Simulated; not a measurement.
Phonons of MgB2 in a hypothetical Cu2Te-type structure (relaxed; not the AlB2-type structure of real MgB2) by density-functional perturbation theory (low response-accuracy setting, no LO–TO term) at Γ and zone-boundary points with q components 0 or ½ of the primitive reciprocal vectors. Method: PBE (plane waves to 420 eV, PAW, scalar-relativistic). Γ-centred k-mesh 18×18×6, Fermi–Dirac smearing 0.05 eV. The values are rounded to 5 cm⁻¹; in metals and narrow-gap cells they move by 10 % and more with mesh and smearing.

```
MgB2
1.0
    3.10063     0.00000     0.00000
   -1.55032     2.68523     0.00000
    0.00000     0.00000     8.06429
B Mg
4 2
Direct
  0.33333   0.66667   0.11836
  0.66667   0.33333   0.11836
  0.66667   0.33333   0.88164
  0.33333   0.66667   0.88164
  0.00000   0.00000   0.31769
  0.00000   0.00000   0.68231
```

Space group P6/mmm (No. 191).

### Question
Are there soft modes? Where, and how strong?

### Answer
It is dynamically unstable: imaginary modes at Γ (250i cm⁻¹), M (½, 0, 0) (90i cm⁻¹), A (0, 0, ½) (245i cm⁻¹).

### Question
Give the phonon wavenumbers.

### Answer
```json
[
 {"q": "Γ", "wavenumbers (cm⁻¹; i marks imaginary)": "250i (×2), 0 (×3), 220 (×2), 295 (×3), 375 (×2), 595, 610, 705 (×2), 710 (×2)"},
 {"q": "M (½, 0, 0)", "wavenumbers (cm⁻¹; i marks imaginary)": "90i, 155, 225, 235, 245, 290 (×2), 340, 350, 415, 515, 600, 670, 675, 710, 720, 730, 735"},
 {"q": "A (0, 0, ½)", "wavenumbers (cm⁻¹; i marks imaginary)": "245i (×2), 55i (×2), 140, 230, 235 (×2), 290 (×2), 385, 395, 585, 600, 695 (×2), 710 (×2)"},
 {"q": "L (½, 0, ½)", "wavenumbers (cm⁻¹; i marks imaginary)": "130, 160, 205, 225, 230, 285, 305, 340, 350, 415, 515, 600, 670, 680, 715, 720, 735 (×2)"}
]
```

### Question
The atoms are displaced along the most unstable mode at Γ (one member of a degenerate set) (largest move 0.15 Å) and cell and atoms are relaxed. What results?

### Answer
The pattern moves B by 1.00, Mg by 0.36 (largest amplitude of each element, relative to the largest of all) and lowers the symmetry to C2/m (No. 12) in a cell of 6 atoms. On relaxation it does not go back: it reaches C2/m (No. 12), 0.19 eV/atom below the parent; volume -5.5 %.

Space group C2/m (No. 12); a = 5.5097 Å, b = 3.0546 Å, c = 7.6169 Å, α = 90.00°, β = 97.98°, γ = 90.00°

```
atom  site  symmetry       x       y       z
----  ----  --------  ------  ------  ------
B       4i         m  0.2552  0.5000  0.1016
B       4i         m  0.4355  0.0000  0.1073
Mg      4i         m  0.1280  0.0000  0.3310
```
(The calculation used a cell of 6 atoms; values per cell refer to that cell.)

### Question
The atoms are displaced along the most unstable mode at A (0, 0, ½) (one member of a degenerate set) (largest move 0.15 Å) and cell and atoms are relaxed. What results?

### Answer
The pattern moves B by 1.00, Mg by 0.35 (largest amplitude of each element, relative to the largest of all) and lowers the symmetry to Cmcm (No. 63) in a cell of 12 atoms. On relaxation it does not go back: it reaches Cmcm (No. 63), 0.14 eV/atom below the parent; volume -2.1 %.

```cif
data_B16Mg8
_chemical_formula_sum 'B16 Mg8'
_space_group_name_H-M_alt 'Cmcm'
_space_group_IT_number 63
_space_group_name_Hall '-C 2c 2'
_cell_length_a 3.06720
_cell_length_b 5.48866
_cell_length_c 15.62013
_cell_angle_alpha 90.000
_cell_angle_beta 90.000
_cell_angle_gamma 90.000
loop_
_space_group_symop_operation_xyz
  'x, y, z'
  '-x, -y, -z'
  '-x, -y, z+1/2'
  'x, y, -z+1/2'
  'x, -y, -z'
  '-x, y, z'
  '-x, y, -z+1/2'
  'x, -y, z+1/2'
  'x+1/2, y+1/2, z'
  '-x+1/2, -y+1/2, -z'
  '-x+1/2, -y+1/2, z+1/2'
  'x+1/2, y+1/2, -z+1/2'
  'x+1/2, -y+1/2, -z'
  '-x+1/2, y+1/2, z'
  '-x+1/2, y+1/2, -z+1/2'
  'x+1/2, -y+1/2, z+1/2'
loop_
_atom_site_label
_atom_site_type_symbol
_atom_site_symmetry_multiplicity
_atom_site_Wyckoff_symbol
_atom_site_fract_x
_atom_site_fract_y
_atom_site_fract_z
_atom_site_occupancy
B1 B 8 f 0.00000 0.41370 0.05200 1
B2 B 8 f 0.00000 0.73613 0.04975 1
Mg1 Mg 8 f 0.00000 0.06502 0.15814 1
```
(The calculation used a cell of 12 atoms; values per cell refer to that cell.)

No spin polarisation in the result.

The first start was generated by placing the elements on the sites of a structure type. Real MgB2 has the same space group, P6/mmm (No. 191), but another structure, the AlB2 type with flat single boron layers and 3 atoms per cell; the instabilities here are not those of the real material.
